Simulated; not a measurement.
Task: Monolayer TaGeN$_{4}$Si (Janus MA2Z4-type, P3m1 in the vacuum cell, 7 atoms) is relaxed with r²SCAN+D4 (plane waves, PAW). What in-plane lattice and thickness result?

Result: a = 2.997 Å; 7.12 Å between the outermost nuclei.

Electronic character: metallic. Work function: 5.38 from the upper, 5.14 eV from the lower vacuum level. Step of the vacuum level across the layer: 0.24 eV. Magnetic order: ferromagnetic. Net moment: 0.12 μB per atom. Bader charges: N -2.34 to -1.58, Si +3.14, Ta +2.20, Ge +2.13 e.

The layer was typed in or built on a layer type; whether it exists free-standing was not checked. The r²SCAN+D4 relaxation kept the symmetry of its start; whether a distortion lowers the energy is not shown. Spin order of the final state: ferromagnetic, the only order run, not a proven ground state. The cell computed holds one magnetic atom, so no antiferromagnetic order was within reach. Other orbital occupations within this spin state were not tried. No Hubbard U is applied. Scalar-relativistic: spin–orbit coupling is off unless named, which matters more the heavier the elements.

Potentials: the later of the program's two PAW sets.
